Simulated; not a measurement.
**Co3Si4Ni and its competing phases**

The calculation used an electronic-structure code, DFT PBE, scalar-relativistic, plane waves, PAW. All cells share a 420 eV cutoff and Γ-centred k meshes spaced at most about 0.3 Å⁻¹ (about 0.25 or finer for metals, 2π included). Spin is collinear in cells that carry moments; the others ran without spin or lost their moments.

Energies over the elements count from the elements' standard structures at the same level, with no fitted energy shifts.

These are static total energies at zero pressure. Another magnetic order may lie lower.

The competitors are the elements and 16 reference phases of this chemical system (from databases or known types, among them Co2Si, Co3Si, CoSi, CoSi2, CoSi3, CoSi4Ni, CoSiNi, Si2Ni), relaxed at the same level; some compounds that the Crystallography Open Database lists (Si12Ni31) aren't among them, so the margin is a lower bound.

The candidate was reached from: Ni/Co ordered on a cell of SiNi.

```cif
data_structure
_symmetry_space_group_name_H-M 'Pmm2'
_symmetry_Int_Tables_number 25
_cell_length_a 3.3601
_cell_length_b 5.6763
_cell_length_c 4.7701
_cell_angle_alpha 90.000
_cell_angle_beta 90.000
_cell_angle_gamma 90.000
_cell_volume 90.98
loop_
_atom_site_label
_atom_site_type_symbol
_atom_site_symmetry_multiplicity
_atom_site_Wyckoff_symbol
_atom_site_fract_x
_atom_site_fract_y
_atom_site_fract_z
_atom_site_occupancy
Si1 Si 2 h 0.50000 0.24367 0.15830 1
Si2 Si 1 a 0.00000 0.00000 0.84055 1
Si3 Si 1 b 0.00000 0.50000 0.83976 1
Ni1 Ni 1 b 0.00000 0.50000 0.33742 1
Co1 Co 2 h 0.50000 0.24975 0.66499 1
Co2 Co 1 a 0.00000 0.00000 0.33569 1
```

Problem. Is it stable, and against what?

Solution. Not stable. Its formation energy is -0.428 eV/atom. The lowest competing mixture at this composition is this:

| phase | space group | source | share of atoms | ΔE_f (eV/atom) |
| --- | --- | --- | --- | --- |
| CoSi | P2_13 (No. 198) | Materials Project | 0.7500 | -0.606 |
| SiNi | Pnma (No. 62) | COD | 0.2500 | -0.505 |

The mixture lies at -0.581 eV/atom, and the candidate lies at least 153 meV/atom above it (152 meV/atom from unrounded values). The candidate matches no cell in the subsets of the Crystallography Open Database and the Materials Project at hand. Whether it is a true minimum wasn't tested by phonons. 
